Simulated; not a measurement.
A starting guess for C:

```
CELL_PARAMETERS angstrom
      2.52297     0.00000     0.00000
     -1.26149     2.18496     0.00000
      0.00000     0.00000    37.08000
ATOMIC_POSITIONS crystal
  C  0.00000 0.00000 0.77083
  C  0.33333 0.66667 0.78472
  C  0.33333 0.66667 0.82639
  C  0.66667 0.33333 0.84028
  C  0.66667 0.33333 0.88194
  C  0.00000 0.00000 0.89583
  C  0.00000 0.00000 0.93750
  C  0.33333 0.66667 0.95139
  C  0.33333 0.66667 0.99306
  C  0.66667 0.33333 0.00694
  C  0.66667 0.33333 0.04861
  C  0.00000 0.00000 0.06250
  C  0.00000 0.00000 0.10417
  C  0.33333 0.66667 0.11806
  C  0.33333 0.66667 0.15972
  C  0.66667 0.33333 0.17361
  C  0.66667 0.33333 0.21528
  C  0.00000 0.00000 0.22917
  C  0.00000 0.00000 0.27083
  C  0.66667 0.33333 0.28472
  C  0.66667 0.33333 0.32639
  C  0.33333 0.66667 0.34028
  C  0.33333 0.66667 0.38194
  C  0.00000 0.00000 0.39583
  C  0.00000 0.00000 0.43750
  C  0.66667 0.33333 0.45139
  C  0.66667 0.33333 0.49306
  C  0.33333 0.66667 0.50694
  C  0.33333 0.66667 0.54861
  C  0.00000 0.00000 0.56250
  C  0.00000 0.00000 0.60417
  C  0.66667 0.33333 0.61806
  C  0.66667 0.33333 0.65972
  C  0.33333 0.66667 0.67361
  C  0.33333 0.66667 0.71528
  C  0.00000 0.00000 0.72917
```

Task: What pressure and largest force component does plane-wave PAW r²SCAN find here?

Result: -2.8 GPa and 0.34 eV/Å.

Task: Cell and atoms are relaxed under the start's symmetry. What changes?

Result: The volume shrinks by 0.6 % and the energy changes by -1 meV/atom; space group P6_3/mmc. Structure at the end of this first relaxation, on a coarse k-mesh:
```
CELL_PARAMETERS angstrom
      2.51577     0.00000     0.00000
     -1.25788     2.17872     0.00000
      0.00000     0.00000    37.05861
ATOMIC_POSITIONS crystal
  C  0.00000 0.00000 0.77112
  C  0.33333 0.66667 0.78509
  C  0.33333 0.66667 0.82665
  C  0.66667 0.33333 0.84053
  C  0.66667 0.33333 0.88212
  C  0.00000 0.00000 0.89599
  C  0.00000 0.00000 0.93759
  C  0.33333 0.66667 0.95146
  C  0.33333 0.66667 0.99307
  C  0.66667 0.33333 0.00693
  C  0.66667 0.33333 0.04854
  C  0.00000 0.00000 0.06241
  C  0.00000 0.00000 0.10401
  C  0.33333 0.66667 0.11788
  C  0.33333 0.66667 0.15947
  C  0.66667 0.33333 0.17335
  C  0.66667 0.33333 0.21491
  C  0.00000 0.00000 0.22888
  C  0.00000 0.00000 0.27112
  C  0.66667 0.33333 0.28509
  C  0.66667 0.33333 0.32665
  C  0.33333 0.66667 0.34053
  C  0.33333 0.66667 0.38212
  C  0.00000 0.00000 0.39599
  C  0.00000 0.00000 0.43759
  C  0.66667 0.33333 0.45146
  C  0.66667 0.33333 0.49307
  C  0.33333 0.66667 0.50693
  C  0.33333 0.66667 0.54854
  C  0.00000 0.00000 0.56241
  C  0.00000 0.00000 0.60401
  C  0.66667 0.33333 0.61788
  C  0.66667 0.33333 0.65947
  C  0.33333 0.66667 0.67335
  C  0.33333 0.66667 0.71491
  C  0.00000 0.00000 0.72888
```

The start of the workflow was typed in or built on a structure type. Its sites differ from those of the usual phase in this space group: another stacking or structure type. Symmetry was held in the r²SCAN relaxation; whether a distortion lowers the energy is not shown.

Potentials: the later of the program's two PAW sets.
